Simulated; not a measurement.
Here is the system:

Na2S:
```
CELL_PARAMETERS angstrom
      0.00000     3.25561     3.25561
      3.25561     0.00000     3.25561
      3.25561     3.25561     0.00000
ATOMIC_POSITIONS crystal
  Na 0.25000 0.25000 0.25000
  Na 0.75000 0.75000 0.75000
  S  0.00000 0.00000 0.00000
```

This is the r²SCAN-relaxed structure.

Q: All from DFT-r²SCAN with PAW potentials, unless another level is named. Give the hole effective mass, band 3 of 3 at the edge.

A: 0.48 along [100], 0.41 along [110], 0.40 along [111] (mₑ).

Q: Next, the band gap?

A: 3.09 eV (direct).

Q: Next, the hole effective mass, band 2 of 3 at the edge?

A: 2.8 along [100], 2.8 along [110], 7.8 along [111] (mₑ).

Q: Next, the weight of the valence-edge state by species (Voronoi cells)?

A: S 85 %, Na 15 %.

Q: Predict the weight of the conduction-edge state by species (Voronoi cells).

A: Na 78 %, S 22 %.

Q: Predict the valence-band maximum.

A: at Γ.

Space group Fm-3m (anti-fluorite). The r²SCAN relaxation kept the symmetry of its start.

Potentials: the later of the program's two PAW sets.
